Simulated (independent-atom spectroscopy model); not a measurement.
Model calculation of the refractive index n = 1 − δ + i β from Henke atomic scattering factors, independent atoms; the tables cover 30 eV to 30 keV.

The intended calculation: Be, density 1.85 g/cm³, photon energy 6930.3 eV.

Q: This was typed. What does the program do?

```yaml
formula: Be
density: 1.85   # g/cm3
photon_energy: 100000   # eV
```

A: It refuses the input: photon energy outside the tables. The typed 100000 eV is above 30 keV. The sound input gives δ = 7.110e-06 and β = 3.822e-09.
